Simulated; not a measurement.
## Zn3CdO and its competing phases

Theory: DFT PBE, scalar-relativistic, plane waves, PAW. Settings: cutoff 420 eV, Γ-centred meshes spaced at most about 0.3 Å⁻¹, and about 0.25 Å⁻¹ or finer for metals (2π included), Gaussian smearing. Spin is collinear in cells that carry moments; the others ran without spin or lost their moments.

Energies over the elements count from the elements' standard structures at the same level (O₂ as a molecule), with no fitted energy shifts.

All energies are static (0 K, no zero-point motion). Another magnetic order may lie lower.

The competitors are the elements and 6 reference phases of this chemical system (from databases or known types: CdO, CdO2, Zn5O12, ZnCdO2, ZnO, ZnO2), relaxed at the same level; other known phases may be missing.

The candidate was reached from: BaTmO3 type (Pm-3m).

```cif
data_structure
_symmetry_space_group_name_H-M 'Pm-3m'
_symmetry_Int_Tables_number 221
_cell_length_a 5.0294
_cell_length_b 5.0294
_cell_length_c 5.0294
_cell_angle_alpha 90.000
_cell_angle_beta 90.000
_cell_angle_gamma 90.000
_cell_volume 127.22
loop_
_atom_site_label
_atom_site_type_symbol
_atom_site_symmetry_multiplicity
_atom_site_Wyckoff_symbol
_atom_site_fract_x
_atom_site_fract_y
_atom_site_fract_z
_atom_site_occupancy
Zn1 Zn 3 c 0.50000 0.50000 0.00000 1
Cd1 Cd 1 b 0.50000 0.50000 0.50000 1
O1 O 1 a 0.00000 0.00000 0.00000 1
```

Q: Where does it stand against these competitors?

A: Not stable. Its formation energy is 0.764 eV/atom. The lowest competing mixture at this composition is this:

| phase | space group | source | share of atoms | ΔE_f (eV/atom) |
| --- | --- | --- | --- | --- |
| Zn | - | element | 0.4000 | -0.0039 |
| Cd | - | element | 0.2000 | -0.0060 |
| ZnO | P6_3mc (No. 186) | Materials Project | 0.4000 | -1.424 |

The lowest database cells of Zn (-0.0039) and Cd (-0.0060) lie slightly below the reference, hence the non-zero entries.

The mixture lies at -0.572 eV/atom, and the candidate lies 1.34 eV/atom above it. The candidate matches no cell in the subsets of the Crystallography Open Database and the Materials Project at hand. A phase this far over the hull is unlikely to be made. It carries parallel moments up to 1.2 μB.
